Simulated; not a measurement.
RbCl:
```
RbCl
1.0
    0.00000     3.32962     3.32962
    3.32962     0.00000     3.32962
    3.32962     3.32962     0.00000
Rb Cl
1 1
Direct
  0.00000   0.00000   0.00000
  0.50000   0.50000   0.50000
```

Relaxed with HSE06. Special points in fractions of this cell's reciprocal vectors: Γ (0.000, 0.000, 0.000); X (0.500, 0.000, 0.500); U (0.625, 0.250, 0.625); K (0.375, 0.375, 0.750); L (0.500, 0.500, 0.500); W (0.500, 0.250, 0.750).

Task: List the band energies nearest the valence-band maximum at these points for HSE06 in a plane-wave PAW code.

Result: In eV from the valence-band maximum; about four levels below and three above (degenerate sets whole), none deeper than 8.9 eV; points with the same levels are listed once.

| k | below | above |
|---|---|---|
| Γ | -8.46 -8.46 -8.46 0.00 0.00 0.00 | 6.18 9.37 9.37 9.37 |
| X | -8.56 -8.56 -0.34 -0.11 -0.11 | 7.51 9.34 10.87 |
| U | -8.52 -0.39 -0.29 -0.22 | 8.24 9.95 10.33 |
| L | -8.44 -0.83 -0.32 -0.32 | 8.91 9.23 11.58 11.58 |
| W | -8.45 -0.42 -0.25 -0.25 | 8.95 8.95 10.64 |

Space group Fm-3m (rock salt). The cell was relaxed with HSE06 under the symmetry of its start. The hybrid was solved on a coarse mesh, the path and, where they were found, the r²SCAN edge points; its band edges are the extreme levels among these. Spin–orbit coupling is left out wherever it is not named.

Potentials: the later of the program's two PAW sets.
